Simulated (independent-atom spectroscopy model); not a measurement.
Simulated survey. Each area is atoms × Dirac-Hartree-Slater cross section × dipole angular factor (unpolarised light) × TPP-2M mean free path, with flat transmission and tabulated elemental binding energies, so there are no chemical shifts. The TPP-2M gap parameter is set to 0, which shortens the paths if the solid is an insulator. At this photon energy non-dipole terms are ignored and TPP-2M is extrapolated. Listed are full shells bound by more than 14 eV, with kinetic energy above 150 eV and area above 1 % of the strongest (a doublet is listed only if both partners pass the cuts on binding and kinetic energy, and then whole if its stronger partner passes 1 %); Auger lines and the 2s levels of N, O and F are left out, and shallow levels are bands in real solids. Conditions: photon energy 5414.7 eV, 90° between source and analyser; density 3.224 g/cm³.

Q: Every element of the compound shows at least one peak. Which elements are present, and in what ratio?

```
binding energy (eV)  relative intensity
               15.3                 1.9
               16.3                 1.0
               28.3                 1.3
               30.5                 2.6
               51.1                 3.0
              112.0                 2.5
              113.0                 1.8
              239.1                17.9
              248.7                 9.7
              326.7                18.4
              398.7                 6.9
              403.6                 3.6
              498.0                20.8
              685.4                53.1
             1804.0               100.0
             1864.0                53.8
             2065.0                76.1
             4492.0                81.3
```

In this model the signal per atom, relative to the largest, is 1.00 for the peak at 1804.0, 0.813 for the peak at 4492.0, 0.133 for the peak at 685.4.

A: RbScF₄. Assignments: 15.3 Rb 4p3/2, 16.3 Rb 4p1/2, 28.3 Sc 3p, 30.5 Rb 4s, 51.1 Sc 3s, 112.0 Rb 3d5/2, 113.0 Rb 3d3/2, 239.1 Rb 3p3/2, 248.7 Rb 3p1/2, 326.7 Rb 3s, 398.7 Sc 2p3/2, 403.6 Sc 2p1/2, 498.0 Sc 2s, 685.4 F 1s, 1804.0 Rb 2p3/2, 1864.0 Rb 2p1/2, 2065.0 Rb 2s, 4492.0 Sc 1s. Intensity over signal per atom gives Rb 100.0/1.00 ≈ 100, Sc 81.3/0.813 ≈ 100, F 53.1/0.133 ≈ 400, in the ratio 1 : 1 : 4.
